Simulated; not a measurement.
Structure from Materials Project entry mp-2205 (possibly hypothetical), not relaxed further.

An input for LuPd: DFT, PBEsol, PAW with the program's default frozen-core files, scalar-relativistic. The PAW files were made with PBE; their cores are remade for this functional.

```yaml
crystal:
  lattice:
    - [3.40962722, 0.0, 0.0]
    - [0.0, 3.40962722, 0.0]
    - [0.0, 0.0, 3.40962722]
  atoms:
    - { symbol: Lu, position: [0.0, 0.0, 0.0] }
    - { symbol: Pd, position: [0.5, 0.5, 0.5] }
kpoints:
  mp_grid: { grid: [10, 10, 10] }
  band_path:
    path:
      - [0.0, 0.0, 0.0]
      - [0.0, 0.5, 0.0]
      - [0.5, 0.5, 0.0]
      - [0.0, 0.0, 0.0]
      - [0.5, 0.5, 0.5]
      - [0.0, 0.5, 0.0]
      - [0.5, 0.5, 0.5]
      - [0.5, 0.5, 0.0]
    npoints: 5
scf:
  occupations: { method: fermi_dirac, width: 0.05 }
hamiltonian:
  xc: pbesol
  pseudopotentials: { kind: paw }
output:
  forces: true
  stress: true
  eigenvalues: true
  efg: { contact_densities: true }
```

Set-up and iterations as logged by the program (the results part is left out, to be predicted):

```
Engine: dft
Pseudopotentials: kind: paw
Pseudopotential: Lu, paw, valence charge 25, recommended cutoff 420 eV (normal)
Pseudopotential: Pd, paw, valence charge 18, recommended cutoff 420 eV (normal)
Functional definition: PBEsol
  exchange = pbesol_x
  correlation = pbesol_c
Crystal: 2 atoms, lattice volume = 39.639 Å³
Basis set: ecut = 420 eV, 751 PW (Γ), exchange–correlation on 48×48×48 points (8 copies of the dense FFT grid, shifted against one another)
Bands: 26, of which v1, the nominal top of the filled ones, is band 22 counted from 1 (21 counted from 0)
Symmetry: 48 space group operations
Space group: Pm-3m (ITA 221), of the structure as read, at distance tolerance 3.4e-5 Å
k-points: 56 of 1000
Non-local potential: Lu, projectors of the file, l = 0: 3, l = 1: 2, l = 2: 2, l = 3: 3
Non-local potential: Pd, projectors of the file, l = 0: 2, l = 1: 2, l = 2: 2, l = 3: 1
PAW form: soft (Blöchl's): semilocal exchange-correlation on the pseudo side does not see the compensation charge
PAW frozen core: Lu, regenerated for the run's functional, and the local potential with it (the file was generated under x = pbe(κ = 0.804, μ = 0.2195149727645171), c = pbe(β = 0.06672455060314922))
PAW frozen core: Pd, regenerated for the run's functional, and the local potential with it (the file was generated under x = pbe(κ = 0.804, μ = 0.2195149727645171), c = pbe(β = 0.06672455060314922))
PAW one-centre angular grid: Lu, 590 points (default); XC on 64 Gauss nodes
PAW one-centre angular grid: Pd, 590 points (default); XC on 64 Gauss nodes
Initial density: superposition of atomic densities (neutral atoms: chi_scale 0, normalization atom), corrected by the library's trained network
Initial wavefunctions: pseudopotential atomic-orbital guess
Functional: x = pbesol(κ = 0.804, μ = 0.12345679012345678), c = pbesol(β = 0.046)
SCF iter   1: F=—  HF=-21519.947489 eV  |F-HF|=—  |Δ(HF+E_count)|=         —  Δρ=1.12e-2  dr2=6.67e-2  ethr=1.77e-3  ⟨swp⟩=6.0  Hψ=7060  notcnv=0
SCF iter   2: F=—  HF=-21519.933706 eV  |F-HF|=—  |Δ(HF+E_count)|=   1.38e-2  Δρ=2.77e-3  dr2=1.83e-3  ethr=1.55e-4  ⟨swp⟩=2.9  Hψ=3459  notcnv=0  defer=5
SCF iter   3: F=—  HF=-21519.932778 eV  |F-HF|=—  |Δ(HF+E_count)|=   9.28e-4  Δρ=1.33e-3  dr2=3.16e-4  ethr=4.25e-6  ⟨swp⟩=3.0  Hψ=3109  notcnv=0  defer=5
SCF iter   4: F=—  HF=-21519.932680 eV  |F-HF|=—  |Δ(HF+E_count)|=   9.80e-5  Δρ=8.43e-4  dr2=1.21e-4  ethr=7.35e-7  ⟨swp⟩=3.1  Hψ=3431  notcnv=0  defer=5
SCF iter   5: F=—  HF=-21519.932672 eV  |F-HF|=—  |Δ(HF+E_count)|=   8.04e-6  Δρ=1.57e-4  dr2=1.39e-5  ethr=2.82e-7  ⟨swp⟩=2.0  Hψ=2626  notcnv=0  defer=5
SCF iter   6: F=—  HF=-21519.932690 eV  |F-HF|=—  |Δ(HF+E_count)|=   1.79e-5  Δρ=8.83e-5  dr2=2.25e-6  ethr=3.23e-8  ⟨swp⟩=2.1  Hψ=2660  notcnv=0  defer=5
SCF iter   7: F=-21519.932689 eV  HF=-21519.932689 eV  |F-HF|=3.78e-8  |Δ(HF+E_count)|=   5.09e-7  Δρ=1.71e-5  dr2=7.32e-8  ethr=2.33e-10  ⟨swp⟩=8.1  Hψ=10367  notcnv=0
```

Spin polarisation is left out, and whether a magnetic state lies lower isn't shown here.

Problem. What pressure will this run report?

Solution. -1.72 GPa (positive in compression).

Problem. Is there a band gap?

Solution. none: with an odd electron count and no spin polarisation the bands can't all be full, a metal in this set-up (spin order or a larger cell could open a gap).

Timing: the run behind this (2 atoms in its input) took 7.5 s of wall time on one thread (processor not recorded). The program was a development build.
